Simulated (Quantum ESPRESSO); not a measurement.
```
CELL_PARAMETERS angstrom
      4.53992     0.00000     0.00000
      0.00000     4.53992     0.00000
      0.00000     0.00000     7.49539
ATOMIC_POSITIONS crystal
  Ba 0.00000 0.50000 0.81372
  Ba 0.50000 0.00000 0.18628
  Br 0.50000 0.00000 0.64961
  Br 0.00000 0.50000 0.35039
  F  0.50000 0.50000 0.00000
  F  0.00000 0.00000 0.00000
```
The cell was made here from a computed Materials Project entry: Ba1 and its equivalents moved by 0.04 Å along (0.00, 0.00, 1.00), space group kept. The parent is BaBrF in P4/nmm; whether this form has been observed was not checked. Stability against distortions was not tested.

A lattice sum over point charges, one formal value an element (Ba +2, Br -1, F -1), with no Sternheimer factor, costs far less than a self-consistent run. Taken along the main axis of each site's self-consistent tensor, it gives:

```
site             V along that axis, point charges (a.u.)
---------------  ---------------------------------------
Ba (atoms 1, 2)                                    0.002
Br (atoms 3, 4)                                   -0.002
F (atoms 5, 6)                                    -0.007
```

Problem. How do the values of a PBE PAW density (pw.x of a modified build of Quantum ESPRESSO, JTH datasets) with the all-electron reconstruction of Petrilli and co-workers compare?

Solution. 
```tsv
site	Vzz, PAW (a.u.)	PAW over point charges
Ba	0.392	–
Br	-0.112	–
F	-0.051	7.9
```
  Cores are frozen. Against all-electron runs on small test molecules, this scheme's |Vzz| missed by −5 % on Br, −6 to +4 % (−29 % in KF) on F. Ba had no test against all-electron runs. Spin–orbit coupling is left out, a limit on Ba.
